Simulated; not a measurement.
An input:

Input:
```yaml
crystal:
  lattice:
    - [-2.9580038698, 2.9580038698, 5.5523917165]
    - [2.9580038698, -2.9580038698, 5.5523917165]
    - [2.9580038698, 2.9580038698, -5.5523917165]
  atoms:
    - { symbol: Ag, position: [0.0, 0.0, 0.0] }
    - { symbol: Ag, position: [0.75, 0.25, 0.5] }
    - { symbol: Ga, position: [0.5, 0.5, 0.0] }
    - { symbol: Ga, position: [0.25, 0.75, 0.5] }
    - { symbol: Se, position: [0.375, 0.4001110285, 0.5251110285] }
    - { symbol: Se, position: [0.5998889715, 0.125, 0.9748889715] }
    - { symbol: Se, position: [0.875, 0.8498889715, 0.4748889715] }
    - { symbol: Se, position: [0.1501110285, 0.625, 0.0251110285] }
kpoints:
  mp_grid: { grid: [6, 6, 6] }
  band_path:
    path:
      - [[0.0, 0.0, 0.0], [0.0, 0.0, 0.5], [0.25, 0.25, 0.25], [0.0, 0.5, 0.0], [0.0, 0.0, 0.0], [0.5, 0.5, -0.5], [0.3209540662, 0.6790459338, -0.3209540662]]  # Γ-X-P-N-Γ-M-S
      - [[-0.3209540662, 0.3209540662, 0.3209540662], [0.0, 0.0, 0.0]]  # S_0-Γ
      - [[0.0, 0.0, 0.5], [-0.1419081325, 0.1419081325, 0.5]]  # X-R
      - [[0.5, 0.5, -0.1419081325], [0.5, 0.5, -0.5]]  # G-M
      - [VBM, CBM]
    npoints: 8
basis: { xc_grid: 2 }
hamiltonian:
  xc: pbesol
  pseudopotentials: { kind: paw }
magnetization: { noncollinear: true, spin_orbit: true }
scf:
  n_extra_bands: 16
  convergence: { dr2_threshold: 0.0000000001 }
  occupations: { method: gaussian, width: 0.01 }
checkpoint: { write: soc.run }
output: { eigenvalues: true }
```

How many symmetry operations and irreducible k-points will the run report?

8 operations, 30 of 216 k-points.

With a cutoff of 420 eV, how many plane waves at Γ?

3763.

It took about 22 core-minutes (a rough figure) on shared server cores.

Space group I-42d (chalcopyrite). Symmetry was held in the PBEsol relaxation. The run is not spin-polarised.

Potentials: the later of the program's two PAW sets.

The program is a plane-wave DFT code.
